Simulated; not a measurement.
Sn (bcc (W type), Im-3m), a = b = c = 3.7333 Å, α = β = γ = 90.00°; the cell used has 1 atom.

Relaxed with PBEsol.

Which orbitals make up the states near the Fermi level in plane-wave PAW PBEsol?

Within 0.5 eV of the Fermi level: Sn 5p 83 %, Sn 5s 14 %. Projections are on Löwdin-orthogonalised atomic valence shells; empty p or d shells of many metals are not among them.

Tabulate the density of states.

States/eV per cell of 1 atom, in 0.25 eV bins, energy from the Fermi level.

```csv
E (eV),total,Sn 5p,Sn 5s
-7.85,0.33,0.13,0.19
-7.60,0.34,0.14,0.20
-7.35,0.36,0.14,0.22
-7.10,0.39,0.14,0.25
-6.85,0.42,0.14,0.28
-6.60,0.49,0.13,0.36
-6.35,0.56,0.13,0.42
-6.10,0.50,0.11,0.39
-5.85,0.47,0.10,0.37
-5.60,0.42,0.07,0.34
-5.35,0.31,0.05,0.25
-5.10,0.16,0.04,0.12
-4.85,0.11,0.03,0.08
-4.60,0.11,0.04,0.06
-4.35,0.19,0.14,0.05
-4.10,0.25,0.20,0.05
-3.85,0.30,0.24,0.05
-3.60,0.35,0.29,0.06
-3.35,0.40,0.33,0.07
-3.10,0.48,0.40,0.08
-2.85,0.61,0.50,0.10
-2.60,0.55,0.44,0.10
-2.35,0.49,0.38,0.10
-2.10,0.46,0.35,0.10
-1.85,0.46,0.36,0.10
-1.60,0.48,0.37,0.10
-1.35,0.50,0.39,0.10
-1.10,0.51,0.41,0.09
-0.85,0.53,0.43,0.09
-0.60,0.56,0.46,0.09
-0.35,0.58,0.48,0.08
-0.10,0.57,0.48,0.08
0.15,0.57,0.48,0.08
0.40,0.57,0.48,0.07
0.65,0.56,0.47,0.07
0.90,0.57,0.48,0.07
1.15,0.57,0.48,0.07
1.40,0.56,0.48,0.06
1.65,0.57,0.48,0.06
1.90,0.57,0.48,0.06
2.15,0.57,0.49,0.06
2.40,0.58,0.49,0.05
2.65,0.59,0.50,0.05
2.90,0.59,0.50,0.05
3.15,0.61,0.52,0.05
3.40,0.61,0.52,0.04
3.65,0.62,0.53,0.04
3.90,0.60,0.50,0.04
4.15,0.63,0.49,0.04
4.40,0.66,0.51,0.03
4.65,0.71,0.53,0.03
4.90,0.80,0.61,0.03
```

The workflow started from a Materials Project entry (that database holds measured and hypothetical structures alike); the Crystallography Open Database copy checked does not list it. It is not the phase usual at ambient conditions (space group No. 141). Symmetry was held in the PBEsol relaxation. At this level the phase is mechanically unstable. Scalar-relativistic: spin–orbit coupling is off unless named, which matters more the heavier the elements.

Potentials: the earlier of the program's two PAW sets. The files were generated under PBE; for other functionals the program regenerates the frozen cores, and for LDA and PBEsol the local potential too.
